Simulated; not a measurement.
## Fields on a plane of Ba(MgAs)2 (space group P-3m1)

```yaml
crystal:
  lattice:
    - [4.41446, 0.00000, 0.00000]
    - [-2.20723, 3.82304, 0.00000]
    - [0.00000, 0.00000, 7.57116]
  atoms:
    - { symbol: Ba, position: [0.00000, 0.00000, 0.00000] }
    - { symbol: Mg, position: [0.66667, 0.33333, 0.37588] }
    - { symbol: Mg, position: [0.33333, 0.66667, 0.62412] }
    - { symbol: As, position: [0.66667, 0.33333, 0.72992] }
    - { symbol: As, position: [0.33333, 0.66667, 0.27008] }
```

The slice is a (1 -1 0 0) plane (indices of the conventional cell) through the point (0.333, 0.667, 0.624) (fractional), spanned by u = [110] and v = [001] in vectors of this cell: u (4.41 Å) and v (7.57 Å, at 90° to u). It covers one period; positions are fractions (u, v).

Atoms on it: Mg at (0.00, 0.00); As at (0.00, 0.65).

These are LDA (plane waves to 420 eV, PAW, scalar-relativistic) values and carry that method's errors. k mesh 9×9×5. Near the nuclei the fields are pseudised (PAW); where an atom keeps semicore shells as valence, they peak there. Ba(MgAs)2 was relaxed with its symmetry unable to fall. This structure of Ba(MgAs)2 comes from the Materials Project and wasn't matched to a measured cell, so whether it has been observed is unchecked.

```
v \ u  0.00  0.11  0.21  0.32  0.42  0.53  0.63  0.74  0.84  0.95
-----  ----  ----  ----  ----  ----  ----  ----  ----  ----  ----
0.88   0.08  0.12  0.27  0.22  0.18  0.18  0.19  0.26  0.21  0.09
0.75   0.63  0.66  0.72  0.61  0.20  0.11  0.41  0.70  0.68  0.64
0.62      x     x  0.70  0.70  0.31  0.18  0.54  0.73  0.62     x
0.50   0.75  0.75  0.58  0.15  0.08  0.09  0.09  0.33  0.71  0.75
0.38   0.20  0.11  0.05  0.15  0.45  0.53  0.30  0.07  0.06  0.18
0.25   0.09  0.10  0.11  0.12  0.14  0.15  0.13  0.12  0.10  0.09
0.12   0.03  0.05  0.43  0.66  0.67  0.66  0.67  0.60  0.17  0.03
0.00      x     x  0.05  0.50  0.59  0.59  0.58  0.21  0.22     x
```

Values: electron localisation function (ELF). Points within 0.5 Å of a nucleus are blanked (x), as the pseudised field means little there.

```
|xxxxx=#@@@@@@#=xxxx|
|xxxx +#@@@@@@#+ xxx|
|xxxx-*%@@@@@@%*-xxx|
|xx.=*#%%%%%%%%#*=.x|
|-=+*#%%%####%%%#*+=|
|==*#%%%##**##%%%#*=|
|  :+#%%#*++*#%%#+: |
|xxx +#%#*++*#%#+ xx|
|xxxx *##****##* xxx|
|xxxxx=###**###=xxxx|
|xxxxx=#%%##%%#=xxxx|
|xxxxx=#%%%%%%#=xxxx|
|xxxx +%%%%%%%%+ xxx|
|xxxx-#%%%%%%%%#-xxx|
|xxx:*%%##**##%%*:xx|
|:-+#%%#*++++*#%%#+-|
|#%%%%#*+=--=+*#%%%%|
|@@@@%#+-:..:-+#%@@@|
|@@@%#*=:    :=*#%@@|
|@@@%#*=:    :=*#%@@|
|@@@%#*=:    :=*#%@@|
|@@@%#*+-:..:-+*#%@@|
|@@@%%#*+=--=+*#%%@@|
|@@@@%%#**++**#%%@@@|
|%%%%@%%##**##%%@%%%|
|*##%%@%%####%%@%%##|
|-=+*#%%%####%%%#*+=|
|xx.-*#%%#**#%%#*-.x|
|xxxx=*#%#**#%#*=xxx|
|xxxx.+#%####%#+.xxx|
|xxxxx=#%%%%%%#=xxxx|
|xxxxx-#%@@@@%#-xxxx|
```
Scale: ten equal steps from -2.00 (start of ' ') to 6.29 (end of '@'), in the order ' .:-=+*#%@'. Values: electrostatic potential energy of an electron, from the cell's mean, in eV. The map has 19 points along u (one character each, u = 0 at the left) and 32 along v (v = 0 in the bottom row). Points within 1 Å of a nucleus are blanked (x), as the pseudised field means little there. Values under -2 eV are set to -2. The zero, the cell's mean, hangs on the PAW cores.

The density on the Mg–As line (2.68 Å) at its density minimum, 1.0 Å from Mg comes out as 0.19 e/Å³ and the ELF at that point is 0.2. ELF maximum in the middle third of the Mg–As line: 0.75, 1.5 Å from Mg.
